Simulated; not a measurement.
The cell whose phonons are given is a generated cell of Mg: the first start was made by placing the elements on the sites of a structure type, and the end was not matched to a known phase here, so it may be hypothetical. Known forms of Mg include space group No. 194.

Phonons of a relaxed structure of Mg by density-functional perturbation theory (low response-accuracy setting, no LO–TO term) at Γ and zone-boundary points with q components 0 or ½ of the primitive reciprocal vectors. Computed with r2SCAN (plane waves to 500 eV, PAW, scalar-relativistic). Γ-centred k-mesh 18×18×18, Fermi–Dirac smearing 0.05 eV. The values are rounded to 5 cm⁻¹; in metals and narrow-gap cells they move by 10 % and more with mesh and smearing.

```
CELL_PARAMETERS angstrom
     -1.78013     1.78013     1.78013
      1.78013    -1.78013     1.78013
      1.78013     1.78013    -1.78013
ATOMIC_POSITIONS crystal
  Mg 0.00000 0.00000 0.00000
```

Space group Im-3m (No. 229), bcc (W type).

| q | wavenumbers (cm⁻¹; i marks imaginary) |
|---|---|
| Γ | 0 (×3) |
| N (½, 0, 0) | 20, 195, 265 |
| H (½, ½, ½) | 250 (×3) |

Task: What do these wavenumbers say about the structure?

Result: No instability shows at these points (nothing beyond 15i cm⁻¹, the threshold used here). But the lowest mode at N, at 20 cm⁻¹, is very soft, and a change of mesh or smearing could turn it imaginary. Other wavevectors were not sampled either, so this does not prove stability.

No spin polarisation in the result.
